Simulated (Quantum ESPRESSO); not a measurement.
**MgCl$_{2}$ (changed cell): field gradients at the nuclei**

```
MgCl2
1.0
    1.82009     1.05083     6.05670
   -1.82009     1.05083     6.05670
    0.00000    -2.10165     6.05670
Mg Cl
1 2
Cartesian
  0.00000   0.00000   0.00000
  0.00000   0.00000   4.72970
  0.00000   0.00000  13.44040
```
The cell was made here from a computed Materials Project entry: Cl2 and its equivalents moved by 0.04 Å along (0.00, 0.00, 1.00), space group kept. The parent is MgCl2 in R-3m; whether this form has been observed was not checked. Stability against distortions was not tested.

Computed: field gradients by a PBE PAW density (pw.x of a modified build of Quantum ESPRESSO, JTH datasets) with the all-electron reconstruction of Petrilli and co-workers, 25 Ha, k-mesh 7×7×7 through Γ.

```json
[
 {"site": "Mg (atom 1)", "site symmetry": "-3m", "Vzz (10²¹ V/m²)": "0.48", "η_Q": "0.00", "∣C_Q∣ (MHz)": "2.32 (²⁵Mg)"},
 {"site": "Cl (atoms 2, 3)", "site symmetry": "3m", "Vzz (10²¹ V/m²)": "-2.89", "η_Q": "0.00", "∣C_Q∣ (MHz)": "5.70 (³⁵Cl)"}
]
```

Quadrupole moments taken as inputs (sizes, barn, from the tables of PySCF and pymatgen): ²⁵Mg 0.199, ³⁵Cl 0.0817.

Principal values are ordered |Vxx| ≤ |Vyy| ≤ |Vzz|, η = (Vxx − Vyy)/Vzz, and C_Q = eQVzz/h is given by its size. Cores are frozen. Against all-electron runs on small test molecules, this scheme's |Vzz| missed by −3 to −9 % on Cl. Mg had no test against all-electron runs.
